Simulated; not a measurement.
**Question.** HfSi$_{2}$ in space group Cmcm (No. 63; Si on 4c, Si on 4c, Hf on 4c) is relaxed with DFT-LDA with PAW potentials. What lattice parameters of the conventional cell result?

**Answer.** a = 3.621 Å, b = 14.241 Å, c = 3.611 Å.

**Question.** Give the free coordinates with the occupied sites.

**Answer.** In one choice of origin and axes:

```tsv
atom	site	symmetry	x	y	z
Si	4c	m2m	0.0000	0.0552	0.2500
Si	4c	m2m	0.0000	0.2499	0.7500
Hf	4c	m2m	0.0000	0.3953	0.2500
```

**Question.** Is it a metal or does it have a gap at this level?

**Answer.** No gap at this level.

Symmetry was held in the LDA relaxation; of distortions, only those at the zone centre were tested. The run is not spin-polarised. Scalar-relativistic: spin–orbit coupling is off unless named, which matters more the heavier the elements.

Potentials: the later of the program's two PAW sets.
